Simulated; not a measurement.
With the unnamed program at the PBEsol level (PAW), AlN in the rock salt structure (Fm-3m) relaxes to a = 4.045 Å. Al has 6 nearest neighbours from 2.02 Å (octahedral); N has 6 nearest neighbours from 2.02 Å (octahedral). Its formation energy from the elements is -1.36 eV/atom, with no fitted shifts.

The Kohn–Sham gap is 4.55 eV (indirect). The valence maximum lies at Γ and the conduction minimum at X (3 equivalent valleys). HSE06 on the same cell gives 6.02 eV. The electron mass is 0.33, 0.33, 0.58 mₑ (principal values).

The bulk modulus is 2630 kbar. The relaxed-ion elastic constants in GPa are C11 = 453, C12 = 168, C44 = 312. The elastic constants imply a Debye temperature near 1210 K. Perturbation theory gives ε∞ = 5.17. Letting the ions move raises it to ε0 = 18.4. Born charges are Al +2.97, N -2.97 e. The phonon dispersion is stable (no imaginary branch). Without the LO–TO term the highest mode at Γ lies at 13.88 THz.

This is a known high-pressure phase of the composition, computed here at zero pressure and temperature. Symmetry was held in the PBEsol relaxation. The volume moved by -16 % from the start of the relaxation. The references are the lowest solids computed at this level, not always the standard phases (solids in place of the gases).

Potentials: the later of the program's two PAW sets.
